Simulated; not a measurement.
Calculated with an electronic-structure code: TlAu$_{2}$S$_{2}$, settings compared

input.yaml:

```yaml
crystal:
  lattice:
    - [0.0, 4.019623, 0.0]
    - [4.019623, 0.0, 0.0]
    - [2.009812, 2.009812, -6.768274]
  atoms:
    - { symbol: Au, position: [0.75, 0.25, 0.5] }
    - { symbol: Au, position: [0.25, 0.75, 0.5] }
    - { symbol: S, position: [0.36, 0.36, 0.28] }
    - { symbol: S, position: [0.64, 0.64, 0.72] }
    - { symbol: Tl, position: [0.0, 0.0, 0.0] }
  symmetry: { tolerance: 0.0003 }
kpoints:
  mp_grid: { grid: [5, 5, 5], shift: [0, 0, 0] }
magnetization:
  spin_polarized: false
scf:
  occupations: { method: fermi_dirac }
hamiltonian:
  pseudopotentials: { kind: paw }
  xc: pbe
basis:
  ecutwfc: 420
output:
  forces: true
  stress: true
  eigenvalues: true
  write_density: true
  write_potential: true
  elf: true
  volumetric_format: npy
```

The command:

```bash
dft run input.yaml --threads 1 --pin off --max-ram 2560MiB --backend cpu --events-out ev --progress --plain --runs-dir out
```

Origin of the cell: a known structure type with other elements, at an estimated volume, so it need not be a known compound.

The smearing width isn't typed, so it takes its default of 0.1 eV.

Output of this run (shortened):

```
SCF iter   1: F=—  HF=-39545.893969 eV  Δρ=3.18e-3  dr2=6.75e-3
SCF iter   2: F=—  HF=-39545.894692 eV  Δρ=1.76e-3  dr2=2.27e-3
SCF iter   3: F=—  HF=-39545.894526 eV  Δρ=2.16e-4  dr2=8.04e-5
SCF iter   4: F=—  HF=-39545.894563 eV  Δρ=1.08e-4  dr2=3.02e-5
SCF iter   5: F=—  HF=-39545.894565 eV  Δρ=3.06e-5  dr2=3.30e-6
SCF iter   6: F=—  HF=-39545.894565 eV  Δρ=9.70e-6  dr2=4.34e-7
SCF iter   7: F=-39545.894565 eV  HF=-39545.894565 eV  Δρ=3.84e-6  dr2=4.87e-8
SCF 1 converged in 7 iterations: F = -39545.894565 eV  dr2 = 4.87e-8
SCF converged after 7 iterations
Free energy (F): -39545.894565 eV
Harris-Foulkes:  -39545.894565 eV  (|F-HF|=2.25e-8)
Internal energy: -39545.783681 eV  (E = F + TS)
E sigma→0 (E₀):  -39545.839123 eV
Entropy (-TS):   -0.110884 eV (-22.177 meV/atom)
Fermi energy:    11.168660 eV
--- Per-component energies (eV) ---
  E_band       = -697.041313
  E_kinetic    = 1759.068626
  E_local      = -7843.998587  (includes V_loc(G=0)·N_el)
  E_nonlocal   = 525.003849
  E_hartree    = 3367.407301
  E_xc         = -881.548949
  E_vxc        = -868.035472  (∫ρ·V_xc dr)
  E_paw        = -30777.355847  (= ΣΔE_a)
  E_vpaw       = -1003.901896  (= ΣTr[D̂ρ^β])
  E_aug_tail   = 0.002961  (compensation charges beyond the density's cutoff)
  E_ewald      = -5694.363034
  E_smearing   = -0.110884  (= −TS)
  Σ components = -39545.894565   (vs F -39545.894565, Δ=0.00e0)
--- Forces (eV/Å), atoms counted from 1 ---
  atom   1  Au    -0.000000    -0.000000     0.000000
  atom   2  Au     0.000000     0.000000    -0.000000
  atom   3  S     -0.000000    -0.000000     1.658664
  atom   4  S      0.000000     0.000000    -1.658664
  atom   5  Tl     0.000000     0.000000     0.000000
  max |Σ_I F_I| component: 2.22e-16 eV/Å
--- Stress (GPa, compression-positive) ---
        9.751051      -0.000000       0.000000
       -0.000000       9.751051       0.000000
        0.000000       0.000000       7.620087
  P = ⅓ Tr σ = 9.0407 GPa (90.407 kbar)
```

The same input was run again with these changes:

1. `scf.mixing.preconditioner` default → kerker; `hamiltonian.dispersion` default → d3bj; `scf.occupations.width` default → 0.001
2. `hamiltonian.hubbard` default → { sites: [{ species: Au, l: d, u_eff: 5.0 }], double_counting: fll }
3. `basis.xc_grid` default → 3; `accuracy` default → high
4. `kpoints.mp_grid.grid` [5, 5, 5] → [0, 5, 5]; `scf.max_iter` default → 60

```json
{"run": "base", "end": "converged", "SCF iterations": "7", "P (GPa)": "9.04", "max force component (eV/Å)": "1.659", "moment (μB)": "–", "ΔE(σ→0) (meV/atom)": "0"}
{"run": "1", "end": "converged", "SCF iterations": "7", "P (GPa)": "8.43", "max force component (eV/Å)": "1.316", "moment (μB)": "–", "ΔE(σ→0) (meV/atom)": "–"}
{"run": "2", "end": "converged", "SCF iterations": "10", "P (GPa)": "10.97", "max force component (eV/Å)": "2.050", "moment (μB)": "–", "ΔE(σ→0) (meV/atom)": "–"}
{"run": "3", "end": "converged", "SCF iterations": "10", "P (GPa)": "9.04", "max force component (eV/Å)": "1.659", "moment (μB)": "–", "ΔE(σ→0) (meV/atom)": "0.00"}
{"run": "4", "end": "input refused", "SCF iterations": "0", "P (GPa)": "–", "max force component (eV/Å)": "–", "moment (μB)": "–", "ΔE(σ→0) (meV/atom)": "–"}
```

Energies are compared only where functional, datasets, charge and starting cell are the same.

Caveats of the base run: no moments, though an odd count or open d shells may carry them; no spin-orbit coupling, though heavy elements are present; the k mesh is coarse if the cell is a metal.

The base run took 5.5 s on 1 thread of AMD EPYC 7R13 Processor (Zen 3), on a shared host, peak memory 0.45 GiB, from the program's own first density.
